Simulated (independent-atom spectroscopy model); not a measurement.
Simulated: refractive index n = 1 − δ + i β from Henke atomic scattering factors, independent atoms; the tables cover 30 eV to 30 keV.

The intended calculation: Tb₃Al₂Ni₆, density 8.412 g/cm³, photon energy 929.7 eV.

Problem. This was typed. What does the program do?

```yaml
formula: Tb6Al2Ni3
density: 8.412   # g/cm3
photon_energy: 929.7   # eV
```

Solution. It runs and returns δ = 9.463e-04, β = 3.701e-04. The atom counts were typed in reverse order, Tb₆Al₂Ni₃ for Tb₃Al₂Ni₆. The sound input gives δ = 1.019e-03 and β = 5.659e-04.
